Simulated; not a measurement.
According to r²SCAN in a plane-wave PAW code, WO$_{3}$ in the ReO3 type structure (Pm-3m) relaxes to a = 3.796 Å. W has 6 nearest neighbours from 1.90 Å (octahedral); O has 2 nearest neighbours from 1.90 Å (linear). Against the elements it lies at -2.24 eV/atom, with no fitted shifts.

The Kohn–Sham gap is 0.94 eV (indirect). The valence maximum lies at R and the conduction minimum at Γ.

An equation-of-state fit gives a bulk modulus of 256 GPa. The relaxed-ion elastic constants in GPa are C11 = 668, C12 = 50.2, C44 = 74.9. The elastic constants imply a Debye temperature near 614 K.

A made-up cell: these elements were put on the sites of a structure type; the Crystallography Open Database copy checked does not list it. COD files the formula under space group No. 2, 14, 62, 129, 130, 191, so this cell is another polymorph or a model. Its standing as an ambient phase is unchecked. The cell was relaxed with r²SCAN under the symmetry of its start; its stability against distortions is not shown here. No spin polarisation was allowed. No Hubbard U is applied. The references are the lowest solids computed at this level, not always the standard phases (solids in place of the gases). Scalar-relativistic: spin–orbit coupling is off unless named, which matters more the heavier the elements.

Potentials: the later of the program's two PAW sets.
